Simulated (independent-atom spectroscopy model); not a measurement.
Simulated: angle-resolved photoelectron peak ratio of a uniform film on a substrate, with effective attenuation lengths from TPP-2M inelastic mean free paths (nominal band gaps) corrected for elastic scattering by the single-scattering albedo, Dirac-Hartree-Slater cross sections, magic-angle geometry in the dipole approximation. Angles are from the surface normal. Film BN (1.86 g/cm³) on SrTiO₃ (5.12 g/cm³), photon energy 1486.7 eV, peaks N 1s (film) and O 1s (substrate).

Attenuation lengths: 2.89 nm for the film peak in the film, 2.60 nm for the substrate peak in the film and 1.58 nm in the substrate.

Question: The model is R = R∞·[1 − exp(−d/(L_f cos θ))]/exp(−d/(L_s cos θ)), with L_f and L_s the lengths of the film and substrate peaks in the film, and R∞ = 1.010 the ratio of the two bulk signals. How thick is the film?

```tsv
emission angle (°)	film/substrate ratio
0	13.6
10	14.2
20	16.3
30	21.2
40	32.4
45	43.9
50	64.9
55	108
```

Answer: d = 7.0 nm. At normal emission 1 − exp(−d/L_f) = 0.911 and exp(−d/L_s) = 0.0678, which gives R ≈ 13.6.
